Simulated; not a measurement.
Task: NbAs in space group I4_1md (No. 109; Nb on 4a, As on 4a) is relaxed with r²SCAN in a plane-wave PAW code. What lattice parameters of the conventional cell result?

Result: a = 3.458 Å, c = 11.766 Å.

Task: Give the free coordinates with the occupied sites.

Result: In one choice of origin and axes:

| atom | site | symmetry | x | y | z |
|---|---|---|---|---|---|
| Nb | 4a | 2mm. | 0.0000 | 0.0000 | 0.7491 |
| As | 4a | 2mm. | 0.0000 | 0.0000 | 0.1669 |

Task: Is it a metal or does it have a gap at this level?

Result: No gap at this level.

The cell was relaxed with r²SCAN under the symmetry of its start. The run is not spin-polarised. A small band overlap can be real or an error of a semilocal functional. Scalar-relativistic: spin–orbit coupling is off unless named, which matters more the heavier the elements.

Potentials: the later of the program's two PAW sets.
